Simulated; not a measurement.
The guess for Li3Pd was made by a generator: random cell by space group and Wyckoff sites (Fmmm, No. 69). Its size is a rough estimate.

```cif
data_structure
_symmetry_space_group_name_H-M 'P 1'
_symmetry_Int_Tables_number 1
_cell_length_a 6.0416
_cell_length_b 5.8953
_cell_length_c 3.9156
_cell_angle_alpha 72.886
_cell_angle_beta 68.841
_cell_angle_gamma 38.273
_cell_volume 80.54
loop_
_atom_site_label
_atom_site_type_symbol
_atom_site_fract_x
_atom_site_fract_y
_atom_site_fract_z
_atom_site_occupancy
Li1 Li 0.39867 0.89297 0.10703 1
Li2 Li 0.10703 0.60133 0.39867 1
Li3 Li 0.89297 0.39867 0.60133 1
Li4 Li 0.60133 0.10703 0.89297 1
Li5 Li 0.83146 0.16854 0.83146 1
Li6 Li 0.16854 0.83146 0.16854 1
Pd1 Pd 0.00000 0.00000 0.00000 1
Pd2 Pd 0.50000 0.50000 0.50000 1
```

These are results of an electronic-structure code, DFT PBE, scalar-relativistic, plane waves, PAW, not measurements. Cutoff 420 eV, Gaussian smearing, Γ-centred meshes. Cell and atoms relax first on a coarse mesh and then on a finer one. In between, the cell is made exact in the group found at 0.06 Å. In metals the finer mesh still leaves noise of several meV/atom or more. The steps can't lower the symmetry of their start. No spin polarisation in the relaxation; trial moments died out in a coarse test.

A guess keeps its type if space group and coordination stay and the shape of the cell changes little (axis ratios within about 15 %, angles within 6°); the volume may change.

Q: Does this structure survive the relaxation?

A: It doesn't keep its type. The symmetry goes from Fmmm (No. 69) to Pmmm (No. 47), and the primitive cell from 8 to 4 atoms. The volume per atom grows by 62.7 %, from 10.1 to 16.4 Å³. The shortest distance goes from 0.98 Å (Li–Pd) to 2.46 Å (Li–Li). Counting neighbours within 15 % of an atom's shortest distance, the start has Li 1, Pd 2/6 and the end Li 7/8, Pd 8. In detail, at the end Li on a site of symmetry mm2 is surrounded by 1 Li at 2.46 Å, 2 Pd at 2.59 Å, 4 Li at 2.67–2.71 Å and 1 Li at 2.93 Å; Li on a site of symmetry mmm has 6 Li at 2.67–2.71 Å and 2 Pd at 2.70 Å; Pd has 6 Li at 2.59–2.70 Å and 2 Pd at 2.67 Å.

```
CELL_PARAMETERS angstrom
2.66819 0.00000 0.00000
0.00000 4.55179 0.00000
0.00000 0.00000 5.39487
ATOMIC_POSITIONS crystal
Li 0.00000 0.50000 0.22844
Li 0.00000 0.50000 0.77156
Li 0.00000 0.00000 0.50000
Pd 0.00000 0.00000 0.00000
```

The last run used an 18×10×10 mesh (in the run's order of axes) for its 4-atom cell and Gaussian smearing of 0.10 eV. A structure relaxed within its symmetry needn't be a true minimum.

In counts of neighbours, a slash parts the counts of unlike sites.

Wall time of the runs with 4 to 8 atoms in the input, where recorded: PBE single point (2 runs), 14 to 48 s each; PBE cell relaxation (2 runs), 2.3 to 11 min each. They ran on one thread of Intel Xeon at 2.5 GHz (Skylake/Cascade Lake). Launch command: `dft run input.yaml --threads 1 --pin off --max-ram 2560MiB --backend cpu --events-out ev --progress --plain --runs-dir out`. Each time covers all that its run computed. The hosts were shared, and the program was a development build.
